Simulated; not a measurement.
Molecular dynamics on a 1×1×1 supercell (4 atoms) of SrHfN2 (ordering on rocksalt), relaxed with r2SCAN. Forces come from r2SCAN in a plane-wave code: constant energy and volume (NVE), velocities drawn at 1300 K, steps of 1.5 fs. Spin polarisation is off, nuclei are classical, and the run is far too short for thermal averages. The structure comes from a prototype and may be hypothetical.

```yaml
crystal:
  lattice:
    - [1.6705994971, 0.9645210694, 5.9037522558]
    - [-1.6705994971, 0.9645210694, 5.9037522558]
    - [0.0, -1.9290421387, 5.9037522558]
  atoms:
    - { symbol: Sr, position: [1.0, 0.0, 0.0] }
    - { symbol: Hf, position: [0.5, 0.5, 0.5] }
    - { symbol: "N", position: [0.2328027149, 0.2328027149, 0.2328027149] }
    - { symbol: "N", position: [0.7671972851, 0.7671972851, 0.7671972851] }
kpoints:
  mp_grid: { grid: [4, 4, 4] }
hamiltonian:
  xc: r2scan
scf:
  occupations: { method: fermi_dirac, width: 0.112 }
md:
  ensemble: nve
  temperature: 1300
  timestep: 1.5
  n_steps: 20
  initial_velocities: maxwell_boltzmann
  seed: 1142
```

Run as `dft run input.yaml --threads 4 --pin off --max-ram 3686MiB --backend cpu --events-out ev --progress --plain --runs-dir out`. It took 94 s on 4 threads of Arm Neoverse N1, on a shared host, load about 1.0 per core; peak host memory 0.51 GiB.

```csv
step,t (fs),T (K),free energy F from step 0 (meV/atom),kinetic energy (meV/atom),largest force (eV/Å)
0,0,1300,0.0,126.0,0.02
1,1.5,1292,0.8,125.2,0.20
2,3,1266,3.3,122.7,0.43
3,4.5,1222,7.6,118.5,0.66
4,6,1163,13.3,112.7,0.88
5,7.5,1091,20.3,105.8,1.10
6,9,1010,28.2,97.9,1.30
7,10.5,926,36.4,89.8,1.47
8,12,843,44.4,81.7,1.62
9,13.5,767,51.9,74.3,1.72
10,15,701,58.2,68.0,1.78
11,16.5,650,63.2,63.0,1.79
12,18,613,66.8,59.4,1.75
13,19.5,591,68.9,57.3,1.67
14,21,580,69.9,56.2,1.69
15,22.5,577,70.2,55.9,1.70
16,24,576,70.2,55.9,1.70
17,25.5,575,70.4,55.7,1.68
18,27,568,71.0,55.0,1.73
19,28.5,554,72.4,53.7,1.82
20,30,533,74.4,51.7,1.90
```

The temperature goes from 1300 K to 533 K in 30 fs. The atoms start on their lattice sites with kinetic energy alone, so much of it first passes into potential energy. The conserved energy stays within 0.18 meV an atom. 

Positions (Å) and forces (eV/Å) at step 20:
```
Sr   1.692   1.019   5.809     0.581   0.150   1.802
Hf  -0.045  -0.045   8.897     0.948   0.328  -1.265
N    0.235   0.061   4.206    -0.870   0.232  -0.825
N    0.196   0.167  13.572    -0.660  -0.710   0.288
```
